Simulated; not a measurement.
ZnS:
```cif
data_S4Zn4
_chemical_formula_sum 'Zn4 S4'
_space_group_name_H-M_alt 'Fm-3m'
_space_group_IT_number 225
_space_group_name_Hall '-F 4 2 3'
_cell_length_a 4.96615
_cell_length_b 4.96615
_cell_length_c 4.96615
_cell_angle_alpha 90.000
_cell_angle_beta 90.000
_cell_angle_gamma 90.000
loop_
_atom_site_label
_atom_site_type_symbol
_atom_site_symmetry_multiplicity
_atom_site_Wyckoff_symbol
_atom_site_fract_x
_atom_site_fract_y
_atom_site_fract_z
_atom_site_occupancy
Zn1 Zn 4 a 0.00000 0.00000 0.00000 1
S1 S 4 b 0.50000 0.50000 0.50000 1
```
(The calculation used a cell of 2 atoms; values per cell refer to that cell.)

Relaxed with LDA.

**Question.** Which orbitals make up the states near the Fermi level in LDA in a plane-wave PAW code?

**Answer.** Within 0.5 eV of the Fermi level: S 3p 85 %, Zn 4s 7 %, Zn 3d 5 %. Projections are on Löwdin-orthogonalised atomic valence shells; empty p or d shells of many metals are not among them.

**Question.** Tabulate the density of states.

**Answer.** States/eV per cell of 2 atoms, in 0.25 eV bins, energy from the Fermi level.

| E (eV) | total | Zn 3d | S 3p | Zn 4s |
|---|---|---|---|---|
| -7.85 | 0.02 | 0.01 | 0.01 | 0.00 |
| -7.60 | 0.40 | 0.19 | 0.15 | 0.06 |
| -7.35 | 1.36 | 0.82 | 0.39 | 0.13 |
| -7.10 | 3.81 | 2.89 | 0.72 | 0.17 |
| -6.85 | 13.79 | 12.66 | 1.01 | 0.05 |
| -6.60 | 7.20 | 6.92 | 0.25 | 0.01 |
| -6.35 | 12.07 | 11.90 | 0.08 | 0.01 |
| -6.10 | 1.21 | 1.05 | 0.07 | 0.01 |
| -5.85 | 0.15 | 0.12 | 0.01 | 0.00 |
| -5.60 | 0.80 | 0.39 | 0.28 | 0.12 |
| -5.35 | 1.29 | 0.45 | 0.59 | 0.20 |
| -5.10 | 1.68 | 0.44 | 0.91 | 0.24 |
| -4.85 | 1.52 | 0.36 | 0.80 | 0.23 |
| -4.60 | 0.74 | 0.15 | 0.40 | 0.10 |
| -4.35 | 0.68 | 0.11 | 0.41 | 0.09 |
| -4.10 | 0.76 | 0.09 | 0.51 | 0.08 |
| -3.85 | 0.77 | 0.08 | 0.54 | 0.08 |
| -3.60 | 0.82 | 0.07 | 0.60 | 0.08 |
| -3.35 | 0.87 | 0.07 | 0.66 | 0.07 |
| -3.10 | 0.93 | 0.06 | 0.74 | 0.06 |
| -2.85 | 1.11 | 0.06 | 0.93 | 0.06 |
| -2.60 | 1.16 | 0.06 | 0.98 | 0.05 |
| -2.35 | 1.15 | 0.06 | 0.98 | 0.04 |
| -2.10 | 1.13 | 0.06 | 0.98 | 0.03 |
| -1.85 | 1.13 | 0.06 | 0.98 | 0.03 |
| -1.60 | 1.12 | 0.06 | 0.98 | 0.02 |
| -1.35 | 1.12 | 0.06 | 0.99 | 0.02 |
| -1.10 | 1.12 | 0.06 | 1.00 | 0.01 |
| -0.85 | 1.13 | 0.06 | 1.02 | 0.01 |
| -0.60 | 1.09 | 0.06 | 0.99 | 0.01 |
| -0.35 | 1.09 | 0.06 | 0.98 | 0.02 |
| -0.10 | 0.86 | 0.05 | 0.76 | 0.04 |
| 0.15 | 0.07 | 0.00 | 0.01 | 0.05 |
| 0.40 | 0.09 | 0.00 | 0.01 | 0.06 |
| 0.65 | 0.11 | 0.00 | 0.02 | 0.08 |
| 0.90 | 0.14 | 0.00 | 0.03 | 0.09 |
| 1.15 | 0.17 | 0.00 | 0.03 | 0.10 |
| 1.40 | 0.20 | 0.00 | 0.04 | 0.12 |
| 1.65 | 0.23 | 0.00 | 0.05 | 0.13 |
| 1.90 | 0.27 | 0.00 | 0.06 | 0.14 |
| 2.15 | 0.30 | 0.00 | 0.07 | 0.16 |
| 2.40 | 0.35 | 0.00 | 0.08 | 0.17 |
| 2.65 | 0.41 | 0.00 | 0.10 | 0.19 |
| 2.90 | 0.47 | 0.00 | 0.11 | 0.21 |
| 3.15 | 0.55 | 0.00 | 0.13 | 0.24 |
| 3.40 | 0.70 | 0.00 | 0.18 | 0.29 |
| 3.65 | 0.88 | 0.01 | 0.23 | 0.35 |
| 3.90 | 0.71 | 0.00 | 0.13 | 0.22 |
| 4.15 | 0.90 | 0.00 | 0.13 | 0.23 |
| 4.40 | 0.71 | 0.00 | 0.11 | 0.21 |
| 4.65 | 0.41 | 0.00 | 0.06 | 0.12 |

This is a known high-pressure phase of the composition, computed here at zero pressure and temperature. The LDA relaxation kept the symmetry of its start; whether a distortion lowers the energy is not shown.

Potentials: the earlier of the program's two PAW sets. The files were generated under PBE; for other functionals the program regenerates the frozen cores, and for LDA and PBEsol the local potential too.
